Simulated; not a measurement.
BeS:
```yaml
crystal:
  lattice:
    - [0.00000, 2.29493, 2.29493]
    - [2.29493, 0.00000, 2.29493]
    - [2.29493, 2.29493, 0.00000]
  atoms:
    - { symbol: S, position: [0.00000, 0.00000, 0.00000] }
    - { symbol: Be, position: [0.50000, 0.50000, 0.50000] }
```

x, y and z are the axes in which the lattice vectors are written.

**Question.** Give the high-frequency dielectric tensor and the Born effective charge tensors of the independent atoms from DFPT, DFT-PBEsol with PAW potentials.

**Answer.** 
ε∞:
```
9.20  0.00  0.00
0.00  9.20  0.00
0.00  0.00  9.20
```
Z* of atom 1 (S), rows: field, columns: displacement, in e:
```
-2.84   0.00   0.00
 0.00  -2.84   0.00
 0.00   0.00  -2.84
```
Z* of atom 2 (Be), rows: field, columns: displacement, in e:
```
2.84  0.00  0.00
0.00  2.84  0.00
0.00  0.00  2.84
```

Space group Fm-3m (rock salt). The start of the workflow was typed in or built on a structure type; neither database checked (COD, Materials Project) lists it. COD files the formula under space group No. 216, so this cell is another polymorph or a model. Its standing as an ambient phase is unchecked. The cell was relaxed with PBEsol under the symmetry of its start. At this level the phase is dynamically unstable (imaginary phonons).

Potentials: the later of the program's two PAW sets.
